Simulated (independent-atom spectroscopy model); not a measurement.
## TbB₄Os: ion backscattering

Material: TbB₄Os, density 10.573 g/cm³ (from a DFT-relaxed cell). Simulated ion backscattering from a thin film (Rutherford cross sections with L'Ecuyer screening, mean atomic weights, no energy loss or resonances); ideal resolution, and atoms about as light as the ion give no peak.

Conditions: 2 MeV ⁴He ions, scattering angle 160°.

| energy (keV) | assignment | relative intensity | kinematic factor | cross section (b/sr) |
| --- | --- | --- | --- | --- |
| 442 | B | 1.3 | 0.2209 | 0.0261 |
| 1814 | Tb | 73.3 | 0.9069 | 5.74 |
| 1843 | Os | 100.0 | 0.9216 | 7.82 |

Q: How do the shares of the listed intensity compare with the atomic fractions?

A: Os: 57.2 % of the intensity, 16.7 % of the atoms; Tb: 42.0 % of the intensity, 16.7 % of the atoms; B: 0.8 % of the intensity, 66.7 % of the atoms. The Rutherford cross section grows roughly as Z².
